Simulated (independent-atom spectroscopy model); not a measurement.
Model calculation of the refractive index n = 1 − δ + i β from Henke atomic scattering factors, independent atoms; the tables cover 30 eV to 30 keV.

The intended calculation: LiYGe, density 4.563 g/cm³, photon energy 8047.8 eV.

Task: The run returned δ = 1.261e-06 and β = 5.260e-08. What was wrong with the input?

Result: The density was typed ten times too small, and δ and β scale with it. The sound input gives δ = 1.261e-05 and β = 5.260e-07. The typed input was:

```yaml
formula: LiYGe
density: 0.4563   # g/cm3
photon_energy: 8047.8   # eV
```
